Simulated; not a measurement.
# Putting Ca into PbS

Computed with DFT r2SCAN, scalar-relativistic, plane waves, PAW.

Cutoff 500 eV; k points 6×6×4 on the computed 4-atom cell (Γ-centred); Gaussian smearing, width 0.02 eV; no spin polarisation for the host; each changed cell takes a mesh and smearing chosen by its own gap and starts from the host's moments or customary ones, or runs without spin. Cells and atoms are relaxed to the nearest stationary point that keeps the symmetry of their start (forces under 0.02 to 0.04 eV/Å, stress under 0.1 to 0.2 GPa); energies are at zero smearing, without zero-point or thermal terms.

Relaxed host (gap on the mesh 0.76 eV):

```
CELL_PARAMETERS angstrom
2.05694 -3.56583 0.00000
2.05694 3.56583 0.00000
0.00000 0.00000 7.55994
ATOMIC_POSITIONS crystal
Pb 0.00103 0.99897 0.48673
Pb 0.99897 0.00103 0.98673
S 0.66715 0.33285 0.69247
S 0.33285 0.66715 0.19247
```

Cases: (1) 2 Ca in a 1×1×1 repeat of the cell, at (0.333 0.667 0.767), (0.667 0.333 0.267) in fractions of that repeat, 2.44 Å from the nearest atom of the relaxed host.

Problem. Give the energy per Ca taken from Ca metal (negative: uptake is favourable), the mean voltage, the swelling and the final surroundings.

Solution.
```
case formula energy per Ca (eV) mean voltage (V)  ΔV (%) principal strains (%) nearest host atoms of the first Ca gap (eV)
   1    CaPbS               -1.90              0.95   +46.6       +37.8 +10.6 -3.8                   3 (S) from 2.85 Å      0.09
```

Each ion keeps what symmetry its start has, so a lower place off a symmetric site can be missed, above all for H.

Voltages count 2 electrons per Ca and hold for the ions inside the host, not for its break-up into other phases.

Relaxed structure of case 1:

```
CELL_PARAMETERS angstrom
1.97957 -4.91316 0.00000
1.97957 4.91316 0.00000
0.00000 0.00000 8.35841
ATOMIC_POSITIONS crystal
Pb 0.00049 0.99951 0.48193
Pb 0.99951 0.00049 0.98193
S 0.57979 0.42021 0.73185
S 0.42021 0.57979 0.23185
Ca 0.28910 0.71090 0.73208
Ca 0.71090 0.28910 0.23208
```

Spin-orbit coupling is left out. In CaPbS a bond of the host changes by more than 0.6 Å or the volume by a third: the framework has rearranged or swollen or shrunk strongly, and the figure may no longer describe a topotactic step.

This form of PbS, the host, isn't the compound's usual structure.

Cost: 2 runs of about 2 core-minutes in all, on Intel Xeon 6975P-C (Granite Rapids) (shared hosts).